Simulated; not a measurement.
# C started at a second open point in diamond, 65 atoms, charge +1

All numbers below come from an electronic-structure code, DFT, PBEsol, PAW, plane waves.

Command:

```sh
dft run in.yaml --threads 2 --pin off --max-ram 20900MiB --runs-dir r --events-out ev --progress --plain --backend cuda --devices 0, --max-vram 18GiB
```

The input less its lattice and atoms (starting moments on atoms near the defect: 1 μB in all):

```yaml
crystal:
  symmetry: { detect: false }
kpoints:
  mp_grid: { grid: [1, 1, 1], shift: [0.25, 0.25, 0.25] }
hamiltonian:
  xc: pbesol
total_charge: 1
magnetization:
  spin_polarized: true
scf:
  occupations: { method: fermi_dirac, width: 0.01 }
relax:
  f_tol: 0.03
  max_steps: 80
  escape_saddle: false
  adjacent_minimum: "off"
output:
  forces: true
  eigenvalues: true
  populations: true
  charged_corrections: { epsilon: 5.7 }
```

Start:

```
C
1.0
     7.10761    0.00000    0.00000
     0.00000    7.10761    0.00000
     0.00000    0.00000    7.10761
C
65
Direct
  0.00074 0.00454 0.00476
  0.00042 0.99978 0.50030
  0.00356 0.49587 0.00314
  0.00685 0.50347 0.50178
  0.50563 0.99622 0.00258
  0.49583 0.00137 0.50055
  0.50218 0.50091 0.99945
  0.50048 0.49757 0.50592
  0.12785 0.12422 0.12529
  0.12272 0.12471 0.62521
  0.12189 0.62297 0.12462
  0.12944 0.62319 0.62028
  0.62213 0.12733 0.12234
  0.62665 0.12279 0.62666
  0.62590 0.62728 0.12096
  0.62535 0.62526 0.62836
  0.25374 0.25205 0.00107
  0.24538 0.25340 0.49524
  0.24662 0.74781 0.00118
  0.24979 0.74629 0.49663
  0.74782 0.24546 0.99728
  0.74948 0.24832 0.50408
  0.74779 0.74708 0.00557
  0.74776 0.74682 0.49839
  0.37660 0.37318 0.12182
  0.37615 0.37688 0.62439
  0.37364 0.87196 0.12263
  0.37452 0.87750 0.61640
  0.88092 0.37532 0.12479
  0.87774 0.37468 0.62389
  0.87125 0.87486 0.12324
  0.87391 0.87444 0.62308
  0.24587 0.99972 0.25429
  0.25223 0.00240 0.74970
  0.24706 0.50165 0.24928
  0.25245 0.49932 0.74761
  0.75506 0.99962 0.25223
  0.74914 0.00361 0.74926
  0.74766 0.49594 0.24879
  0.75164 0.50272 0.75631
  0.37638 0.12377 0.37440
  0.37511 0.12550 0.87218
  0.37709 0.62528 0.37839
  0.37427 0.62290 0.87557
  0.87643 0.12133 0.37599
  0.87505 0.12362 0.87818
  0.87610 0.62613 0.37520
  0.87455 0.62935 0.87215
  0.99767 0.24902 0.24861
  0.99978 0.25285 0.74821
  0.99503 0.74943 0.25376
  0.00562 0.75230 0.75243
  0.49684 0.24783 0.24465
  0.49945 0.25387 0.75074
  0.50217 0.75119 0.25467
  0.49616 0.75392 0.75108
  0.11950 0.37223 0.37432
  0.12454 0.37287 0.87468
  0.12504 0.87085 0.37126
  0.12547 0.87226 0.87421
  0.62648 0.37482 0.37499
  0.62654 0.37604 0.88250
  0.62654 0.87422 0.37412
  0.62127 0.87729 0.87763
  0.81048 0.55989 0.56221
```

Steps:

| step | energy less the first (eV) | largest force component (eV/Å) |
| --- | --- | --- |
| start | 0.000 | 5.496 |
| 1 | -2.576 | 2.930 |
| 2 | -3.897 | 5.785 |
| 3 | -4.256 | 7.622 |
| 4 | -5.853 | 3.990 |
| 5 | -7.893 | 1.918 |
| 6 | -8.372 | 0.772 |
| 7 | -8.435 | 0.427 |
| 8 | -8.449 | 0.075 |
| 9 | -8.449 | 0.040 |
| 10 | -8.449 | 0.020 |

A structure on the way, about -7.89 eV from the start:

```xyz
65
Lattice="7.1076 0.0000 0.0000 0.0000 7.1076 0.0000 0.0000 0.0000 7.1076" Properties=species:S:1:pos:R:3 pbc="T T T"
C     0.0027    0.0034    0.0106
C     0.0083    7.0796    3.5313
C     7.0932    3.5809    7.0944
C     0.1206    3.7702    3.5084
C     3.5397    0.0227    7.1048
C     3.5224    7.0973    3.5419
C     3.5502    3.5722    7.1053
C     3.5600    3.5593    3.5607
C     0.8895    0.9193    0.8901
C     0.9133    0.8500    4.4318
C     0.8884    4.4660    0.8837
C     0.9518    4.5453    4.4523
C     4.4432    0.9038    0.8801
C     4.3766    0.8157    4.4424
C     4.4410    4.4560    0.9056
C     4.3783    4.5086    4.4461
C     1.7611    1.8007    7.0922
C     1.7658    1.7872    3.5632
C     1.7763    5.3440    7.1052
C     1.8134    5.3784    3.5489
C     5.3435    1.7916    7.0981
C     5.2352    1.5764    3.4791
C     5.3287    5.3744    0.0221
C     5.3109    5.3868    3.5381
C     2.6571    2.6972    0.8869
C     2.6563    2.6717    4.4419
C     2.6636    6.2403    0.8920
C     2.6603    6.2377    4.4472
C     6.2076    2.6800    0.8789
C     6.1219    2.0989    4.3829
C     6.2243    6.2458    0.8829
C     6.2170    6.2190    4.4401
C     1.7784    0.0223    1.7674
C     1.7895    0.0037    5.3276
C     1.7727    3.5702    1.7784
C     1.7717    3.5753    5.3240
C     5.3138    7.1034    1.7384
C     5.3126    7.0753    5.3401
C     5.3415    3.5635    1.7805
C     5.2865    3.7531    5.4370
C     2.6483    0.9120    2.6640
C     2.6708    0.9102    6.2255
C     2.6750    4.4521    2.6651
C     2.6589    4.4620    6.2231
C     6.2138    0.8296    2.6207
C     6.2179    0.8486    6.2371
C     6.2203    4.5052    2.6003
C     6.2320    4.5322    6.2780
C     7.0886    1.7872    1.7783
C     0.0059    1.6432    5.3345
C     0.0076    5.3692    1.7299
C     0.0203    5.3790    5.3402
C     3.5417    1.7996    1.7702
C     3.5578    1.7854    5.3175
C     3.5487    5.3400    1.7727
C     3.5134    5.3618    5.3361
C     0.8768    2.6986    2.6784
C     0.8594    2.6845    6.1869
C     0.9001    6.2333    2.6525
C     0.9010    6.2559    6.2330
C     4.4334    2.6455    2.6685
C     4.4568    2.6856    6.2029
C     4.4216    6.2557    2.6491
C     4.4337    6.2235    6.2269
C     6.1308    3.3855    4.3466
```

End:

```
C
1.0
     7.10761    0.00000    0.00000
     0.00000    7.10761    0.00000
     0.00000    0.00000    7.10761
C
65
Direct
  0.99972 0.99996 0.00298
  0.00169 0.99735 0.49697
  0.99727 0.50140 0.99704
  0.01017 0.52992 0.49421
  0.49876 0.00325 0.99957
  0.49410 0.99903 0.49832
  0.49922 0.50216 0.99884
  0.49857 0.50309 0.50007
  0.12412 0.12865 0.12567
  0.13360 0.11558 0.62364
  0.12410 0.62683 0.12294
  0.13325 0.63952 0.62527
  0.62443 0.12886 0.12280
  0.61474 0.11600 0.62515
  0.62436 0.62666 0.12553
  0.61452 0.64012 0.62324
  0.24890 0.25266 0.99915
  0.24888 0.25210 0.50033
  0.24929 0.75163 0.99958
  0.25378 0.75607 0.49838
  0.75108 0.25326 0.99696
  0.73653 0.22720 0.49583
  0.74796 0.75448 0.00249
  0.74628 0.75793 0.49671
  0.37435 0.37772 0.12440
  0.37394 0.37783 0.62426
  0.37424 0.87777 0.12425
  0.37416 0.87780 0.62454
  0.87415 0.37777 0.12418
  0.87513 0.28756 0.62576
  0.87482 0.87772 0.12431
  0.87417 0.87777 0.62428
  0.24923 0.00331 0.24856
  0.25392 0.99868 0.74964
  0.24873 0.50224 0.24913
  0.24893 0.50286 0.74789
  0.74788 0.00060 0.24556
  0.74636 0.99729 0.75134
  0.75085 0.50188 0.25090
  0.73581 0.52896 0.75184
  0.37337 0.12815 0.37382
  0.37490 0.12800 0.87493
  0.37491 0.62749 0.37371
  0.37342 0.62743 0.87472
  0.87462 0.11911 0.36939
  0.87481 0.11800 0.87993
  0.87452 0.63744 0.36857
  0.87490 0.63636 0.87907
  0.99724 0.25351 0.25087
  0.01145 0.22471 0.75424
  0.99960 0.75488 0.24512
  0.00178 0.75792 0.75115
  0.49931 0.25276 0.24919
  0.49844 0.25203 0.74794
  0.49869 0.75179 0.24842
  0.49383 0.75627 0.74948
  0.12247 0.37966 0.37729
  0.12279 0.37560 0.87138
  0.12631 0.87678 0.37211
  0.12643 0.87860 0.87657
  0.62582 0.37623 0.37763
  0.62554 0.37934 0.87079
  0.62203 0.87890 0.37206
  0.62216 0.87667 0.87638
  0.87399 0.46812 0.62422
```

The calculation finished and met its thresholds.

Time: 79 s of wall time on one NVIDIA H100 with 2 processor threads, on a host shared with other runs; peak host memory 1.2 GiB.

**Question.** How much energy did the relaxation gain, and which atom moved most?

**Answer.** 8.45 eV in 10 steps, from a start with small random displacements (neighbours that lie too close to an added atom are first pushed off); atom 65 (C) moved 0.91 Å, the median atom 0.05 Å (drift of the whole cell removed).

The moment started at 1 μB and ended at 1.0 μB; no other spin state is shown. The one k point has no symmetry partners, which can distort the end along one axis.
